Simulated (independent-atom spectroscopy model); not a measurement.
# Zr₄NiMo: electron backscattering and penetration

Material: Zr₄NiMo, density 7.125 g/cm³ (from a DFT-relaxed cell). Monte Carlo simulation with 6000 electron tracks, free-atom Dirac elastic cross sections and the Joy-Luo stopping power; no straggling, secondaries or channelling.

Beam tilt 45° from the normal.

```csv
beam (keV),backscatter coefficient,mean exit energy / beam energy,depth holding 99 % of tracks (nm),median deposition depth (nm),radius holding 90 % of exits (nm)
7,0.45,0.75,230,61,130
15,0.47,0.76,760,210,440
30,0.45,0.77,2400,680,1400
```

Run: 2.0 s of CPU time on 1 thread of Intel(R) Xeon(R) Processor @ 2.60GHz (shared host), peak memory 0.87 GiB.
